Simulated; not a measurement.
CaO (rock salt). The slice is one period of a {100} plane (indices of the conventional cell) through atoms, with edges u (3.37 Å) and v (3.37 Å, at 90° to u); positions are given as fractions (u, v). Atoms: Ca at (0.00, 0.00); O at (0.50, 0.50).

These are PBEsol (plane waves to 420 eV, PAW, scalar-relativistic) values and carry that method's errors. k mesh 12×12×12. Inside the PAW spheres the values are not all-electron values, and peaks at nuclei hang on which shells count as valence. CaO was relaxed with its symmetry unable to fall. The relaxation of CaO began in Cmce and ended in this group.

```
|                    |
|                    |
|                    |
|        .....       |
|      ..:::::..     |
|     ..:=+++=:..    |
|     .:=#%@%#=:.    |
|    .:=#@@@@@#=:.   |
|    .:+%@*=*@%+:.   |
|    .:+@@= =@@+:.   |
|    .:+%@*=*@%+:.   |
|    .:=#@@@@@#=:.   |
|     .:=#%@%#=:.    |
|     ..:=+++=:..    |
|      ..:::::..     |
|        .....       |
|                    |
|                    |
|                    |
|                    |
```
Scale: ten equal steps from 0.00 (start of ' ') to 0.56 (end of '@'), in the order ' .:-=+*#%@'. Values: density of the highest valence band (whole band, smooth part) in e/Å³. The map has 20 points along u (one character each, u = 0 at the left) and 20 along v (v = 0 in the bottom row). 

### Question
Around which element is the density of the highest valence band (whole band, smooth part) largest on this plane?

### Answer
O. Mean over a disc round each atom, of radius 0.45 times the shortest bond: O 0.262, Ca 0.019 e/Å³.
